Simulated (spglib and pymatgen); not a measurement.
## InSe in P-6m2

Space group P-6m2 (No. 187); a = 4.047 Å, b = 4.047 Å, c = 18.052 Å, α = 90.00°, β = 90.00°, γ = 120.00°

```
atom  site  symmetry       x       y       z
----  ----  --------  ------  ------  ------
In      2g       3m.  0.0000  0.0000  0.4226
In      2h       3m.  0.3333  0.6667  0.0774
Se      2i       3m.  0.6667  0.3333  0.1470
Se      2h       3m.  0.3333  0.6667  0.3530
```

All Se atoms are moved by 0.15 Å along [110], the rest is kept.

Problem. Give the symmetry of the changed crystal and its independent sites.

Solution. Monoclinic, point group m (order 2, from 12), Pearson symbol mP8. Geometry alone; nothing is said of energy. Sites in one of the equivalent settings:

Space group Pm (No. 6); a = c = 4.0473 Å, b = 18.0521 Å, α = γ = 90.00°, β = 120.00°

| atom | site | symmetry | x | y | z |
|---|---|---|---|---|---|
| In | 2c | 1 | 0.0000 | 0.4226 | 0.0000 |
| In | 2c | 1 | 0.3333 | 0.0774 | 0.6667 |
| Se | 2c | 1 | 0.7037 | 0.1470 | 0.3704 |
| Se | 2c | 1 | 0.3704 | 0.3530 | 0.7037 |

Structure: Materials Project mp-1079260, relaxed with DFT. (spglib and pymatgen; tolerance 0.01 Å.)
